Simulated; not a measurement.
SbTeI:
```yaml
crystal:
  lattice:
    - [7.43521, 2.15153, 0.00000]
    - [-7.43521, 2.15153, 0.00000]
    - [-6.39114, 0.00000, 7.45207]
  atoms:
    - { symbol: Sb, position: [0.13018, 0.86982, 0.50318] }
    - { symbol: Sb, position: [0.86982, 0.13018, 0.49682] }
    - { symbol: Te, position: [0.18691, 0.81309, 0.27506] }
    - { symbol: Te, position: [0.81309, 0.18691, 0.72494] }
    - { symbol: I, position: [0.43003, 0.56997, 0.22455] }
    - { symbol: I, position: [0.56997, 0.43003, 0.77545] }
```

Relaxed with PBE. Special points in fractions of this cell's reciprocal vectors: Γ (0.000, 0.000, 0.000); C (0.286, 0.286, 0.000); C2 (-0.286, 0.714, 0.000); Y2 (-0.500, 0.500, 0.000); M2 (-0.500, 0.500, 0.500); D (-0.251, 0.749, 0.500); D2 (0.251, 0.251, 0.500); A (0.000, 0.000, 0.500); L2 (0.000, 0.500, 0.500); V2 (0.000, 0.500, 0.000).

Task: List the band energies nearest the valence-band maximum at these points for PBE in a plane-wave PAW code.

Result: In eV from the valence-band maximum; about four levels below and three above (degenerate sets whole), none deeper than 8.9 eV; points with the same levels are listed once.

```
k                     below           above
--  -----------------------  --------------
Γ   -0.94 -0.70 -0.66 -0.04  1.57 2.04 2.06
C   -1.32 -1.24 -0.99 -0.97  1.89 2.30 2.56
Y2  -0.79 -0.75 -0.65 -0.50  1.16 1.78 2.06
M2  -0.78 -0.77 -0.60 -0.43  0.89 1.79 1.99
D   -1.13 -1.12 -0.89 -0.76  1.91 2.17 2.38
A   -0.78 -0.57 -0.42 -0.07  1.02 1.92 2.05
L2  -1.42 -1.06 -1.00 -0.80  2.00 2.38 2.69
V2  -1.17 -1.05 -0.78 -0.75  1.85 2.24 2.29
```

Space group C2/m. The first step of the workflow began from a Materials Project structure, measured or hypothetical; the Crystallography Open Database files this formula in space group No. 12, but the cells were not matched. Whether it is the stable phase at ambient conditions was not checked. Symmetry was held in the PBE relaxation; its stability against distortions is not shown here. A crystal of weakly bound chains computed without a dispersion correction: the cell and the soft elastic constants depend strongly on that. Scalar-relativistic: spin–orbit coupling is off unless named, which matters more the heavier the elements.

Potentials: the later of the program's two PAW sets.
